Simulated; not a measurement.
In the unnamed program at the LDA level (PAW), Ge2BN in the trigonal phase (R3m; B on 3a, N on 3a, Ge on 3a, Ge on 3a) relaxes to a = 3.306 Å, c = 16.313 Å. Its formation energy from the elements is 0.15 eV/atom, with no fitted shifts.

Electronic character: metallic (no gap).

The bulk modulus is 120 GPa.

The start of the workflow was typed in or built on a structure type; neither database checked (COD, Materials Project) lists it. Its standing as an ambient phase is unchecked. Symmetry was held in the LDA relaxation; whether a distortion lowers the energy is not shown. Its formation energy is positive at this level, so the cell may be metastable or incomplete. The references are the lowest solids computed at this level, not always the standard phases (solids in place of the gases). Scalar-relativistic: spin–orbit coupling is off unless named, which matters more the heavier the elements.

Potentials: the earlier of the program's two PAW sets. The files were generated under PBE; for other functionals the program regenerates the frozen cores, and for LDA and PBEsol the local potential too.
